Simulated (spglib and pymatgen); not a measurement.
**HfB₂ in P6/mmm**

Space group P6/mmm (No. 191); a = 3.133 Å, b = 3.133 Å, c = 3.479 Å, α = 90.00°, β = 90.00°, γ = 120.00°

| atom | site | symmetry | x | y | z |
|---|---|---|---|---|---|
| Hf | 1a | 6/mmm | 0.0000 | 0.0000 | 0.0000 |
| B | 2d | -6m2 | 0.3333 | 0.6667 | 0.5000 |

### Question
How many optical modes are there at Γ, of which symmetry, and which show in IR and Raman spectra?

### Answer
Point group 6/mmm, 3 atoms in the primitive cell, 9 modes. Γ = B1g + E2g + 2A2u + 2E1u. Acoustic: A2u + E1u. IR active: A2u + E1u. Raman active: E2g. Silent: B1g. (Labels as in phonopy's character tables, standard setting.)

Structure: Materials Project mp-1994, relaxed with DFT. Analysis: spglib and pymatgen, 0.01 Å.
